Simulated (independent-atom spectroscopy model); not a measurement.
# Electron backscattering and penetration of LuPO₄

Material: LuPO₄, density 6.484 g/cm³ (from a cell in the Crystallography Open Database). Monte Carlo simulation with 6000 electron tracks, free-atom Dirac elastic cross sections and the Joy-Luo stopping power; no straggling, secondaries or channelling.

Beam tilt 30° from the normal.

```csv
beam (keV),backscatter coefficient,mean exit energy / beam energy,depth holding 99 % of tracks (nm),median deposition depth (nm),radius holding 90 % of exits (nm)
2,0.33,0.69,42,12,21
20,0.40,0.73,1400,410,800
50,0.41,0.75,6300,1800,3600
```

Run: 1.2 s of CPU time on 1 thread of Intel(R) Xeon(R) Processor @ 2.60GHz (shared host), peak memory 0.87 GiB.
